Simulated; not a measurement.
# How the vibrations of FeSi₂ change with volume

Theory: DFT LDA, scalar-relativistic, plane waves, PAW. Cutoff 420 eV, 16×16×8 k-points (Γ-centred), Fermi-Dirac smearing of 0.15 eV. No spin polarisation. Phonons by linear response, acoustic sum rule imposed.

Equilibrium structure at this level:
Space group P4/mmm (No. 123). a = 2.662 Å, b = 2.662 Å, c = 5.065 Å, α = 90.00°, β = 90.00°, γ = 90.00°
```csv
atom,site,symmetry,x,y,z
Fe,1a,4/mmm,0.0000,0.0000,0.0000
Si,2h,4mm,0.5000,0.5000,0.2711
```

In a metal, frequencies depend on the k mesh and the smearing, soft modes most. Spin polarisation was left out, and a magnetic state may lie lower.

Cells at 0.98 and 1.02 times the equilibrium volume were relaxed in shape and atoms as far as symmetry leaves them free; γ = −d ln ν / d ln V, modes matched by rank.

(1) Give the optical frequencies at Γ (cm⁻¹) at the three volumes and the mode Grüneisen parameters.

(2) What pressures hold the two strained cells, and what bulk modulus follows?

## Answers

(1)
| 0.98 V | V | 1.02 V | γ | degeneracy |
| --- | --- | --- | --- | --- |
| 238 | 233 | 228 | 1.08 | 2 |
| 308 | 296 | 285 | 1.94 | 2 |
| 379 | 368 | 357 | 1.50 | 1 |
| 577 | 560 | 543 | 1.54 | 1 |

(2) 4.23 GPa at 0.98 V and -3.79 GPa at 1.02 V, so B = −dP/d ln V ≈ 201 GPa.

Cost: 6 runs of about 7.7 core-minutes in all, on Arm Neoverse V1 (shared hosts).